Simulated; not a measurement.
Formation energies at 0 K from the unnamed program at the PBE level (PAW), against the elements in the same set-up, with no fitted corrections:

```json
[
 {"phase": "Y3Si5, P-62m (Y on 3f, Si on 2d, Si on 3g)", "ΔH_f (eV/atom)": "-0.691"},
 {"phase": "Y3Si, Fm-3m (Si on 4a, Y on 4b, Y on 8c)", "ΔH_f (eV/atom)": "-0.020"},
 {"phase": "YSi, Cmcm (Y on 4c, Si on 4c)", "ΔH_f (eV/atom)": "-0.864"},
 {"phase": "YSi2, I4_1/amd (Y on 4a, Si on 8e)", "ΔH_f (eV/atom)": "-0.552"},
 {"phase": "Y2Si, P4/nmm (Y on 2a, Y on 2c, Si on 2c)", "ΔH_f (eV/atom)": "-0.540"}
]
```

### Question
Is Y2Si, P4/nmm (Y on 2a, Y on 2c, Si on 2c) stable against these phases and the elements?

### Answer
The lowest competing mixture is 0.67 YSi + 0.33 Y (fractions of atoms) at -0.576 eV/atom, so it lies 36 meV/atom above it and would decompose. The full set behind this holds at least three quarters of the ordered compounds of these elements in the selection from the Crystallography Open Database that was checked; further phases could only raise this distance, not make Y2Si stable. The known compound Y5Si3, close in composition, is not among the phases listed, so 36 meV/atom is a lower bound.

Constructed cells (a structure type filled with these elements, in neither database checked): Y2Si, P4/nmm (Y on 2a, Y on 2c, Si on 2c); Y3Si, Fm-3m (Si on 4a, Y on 4b, Y on 8c). Typed or built starts, not in the databases checked: Y3Si5, P-62m (Y on 3f, Si on 2d, Si on 3g). Standing as an ambient phase not checked: YSi, Cmcm (Y on 4c, Si on 4c); YSi2, I4_1/amd (Y on 4a, Si on 8e). Unstable at this level: Y3Si, Fm-3m (Si on 4a, Y on 4b, Y on 8c). All cells were relaxed under the symmetry of their starts (and spin orders); stability against distortions was not tested throughout. Rows with no word on spin ran without spin polarisation. Scalar-relativistic: spin–orbit coupling is off unless named, which matters more the heavier the elements.

Potentials: the later of the program's two PAW sets.

Formation energies count from the lowest solids of the elements computed at the same level, not from gases.
